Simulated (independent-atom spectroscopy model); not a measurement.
# SrMoO₄: microprobe k-ratios

Material: SrMoO₄, density 4.697 g/cm³ (from a cell in the Crystallography Open Database). Simulated microprobe data: single-scattering Monte Carlo (8000 tracks, Dirac elastic cross sections, Joy-Luo stopping), k-ratios against notional pure-element standards, absorption on the way out, no fluorescence or Coster-Kronig feeding. H to Be give no line. Absorption of lines under 1 keV comes from tables that are poor there, so their k-ratios are uncertain by tens of per cent; lines near an edge of the matrix are ill-defined too.

Beam 15 keV at normal incidence, take-off angle 40°.

| line | mass share (%) | k-ratio | k / mass fraction | escaping fraction | mean depth (nm) |
| --- | --- | --- | --- | --- | --- |
| Sr Lα | 35.4 | 0.312 | 0.88 | 0.77 | 370 |
| Mo Lα | 38.8 | 0.297 | 0.77 | 0.71 | 360 |
| O Kα | 25.9 | 0.0685 | 0.26 | 0.15 | 400 |

Run: 0.72 s of CPU time on 1 thread of Intel(R) Xeon(R) Processor @ 2.60GHz (shared host), peak memory 0.87 GiB. The time includes the standards where they had not yet been cached.
